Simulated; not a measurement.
**NaCmTe₂ (NaFeO2-type structure)**

Method: PBE+U (U_eff = 4 eV on Cm 5f), scalar-relativistic; collinear spin; PAW, 420 eV, Γ-centred 6×6×6 mesh, 0.05 eV Gaussian smearing. The datasets are the program's generated set soft_2.

```
Na Cm Te
1.0
     2.25629    1.30267    7.56661
    -2.25629    1.30267    7.56661
     0.00000   -2.60534    7.56661
Na Cm Te
1 1 2
Cartesian
  0.0000 0.0000 11.3499
  0.0000 0.0000 0.0000
  0.0000 0.0000 5.7723
  0.0000 0.0000 16.9275
```

The start was a prototype's sites filled with these elements, not a measured cell.

The geometry is fixed. Moments are started on Cm in several ways. q is the propagation vector of an order in a doubled cell, in units of this cell's reciprocal vectors; doubled cells take an equivalent mesh or are counted from a ferromagnetic run in the same cell, unless said otherwise. Energies count from the first row, the state in which the cell was relaxed.

The starts:
- ferromagnetic
- no spin polarisation
- antiparallel, q = (0, 0, 1/2)
- antiparallel, q = (0, 1/2, 1/2)
- antiparallel, q = (1/2, 1/2, 1/2)

**Question.** Which start ends lowest?

**Answer.** None is resolved: all magnetic starts end within 0.1 meV/atom of each other.

```tsv
start	largest typed moment (μB)	ΔE (meV/atom)	gap on the mesh (eV)	P (GPa)	final spin moments (μB)
ferromagnetic	7.61*	0.0	0.85	0.1	Cm 6.91
no spin polarisation	0.00	1643.7	metal	-0.4	none
antiparallel, q = (0, 0, 1/2)	7.00*	0.0	1.26	0.1	Cm 6.91, -6.91
antiparallel, q = (0, 1/2, 1/2)	7.00*	0.0	1.26	0.1	Cm 6.91, -6.91
antiparallel, q = (1/2, 1/2, 1/2)	7.00*	0.0	1.02	0.1	Cm 6.91, -6.91
```

A star marks runs that didn't start from the typed moments alone: they went on from the state of an earlier run.

The row without spin polarisation prices the pairing of the open shell's electrons, in one of several fillings that the shell can take under U, not a magnetic ordering energy.

Only orders that fit these small cells were tried, so the real crystal's order may be another.

Hund's first rule gives Cm³⁺ with 7 f electrons 7 unpaired spins, a spin moment of 7 μB; the run has 6.91 μB on Cm (atomic spheres) and 7.08 f electrons on orthogonalised orbitals. The moment is close to the ion's, so in this run the shell is localised and nearly fully polarised.

No spin–orbit coupling, a notable omission for heavy elements. Site moments are of spin, integrated over atomic spheres.

A lower state of the open shells can't be excluded.

Cost: 7 of the runs behind this (inputs of 4 to 8 atoms) needed 6.6 to 40 s of wall time each (median 28 s), on 2 threads of Intel Xeon 6975P-C (Granite Rapids), where recorded. For example: PBE+U single point (5 runs, 4 to 8 atoms), 6.6 to 34 s each; PBE+U fixed-volume relaxation (4 atoms), 28 s. Launch command of the longest: `dft run input.yaml --threads 2 --pin off --max-ram 3072MiB --backend cpu --events-out ev --progress --plain --runs-dir out`. This isn't a like-for-like benchmark. Some hosts were shared, and the program was a development build.
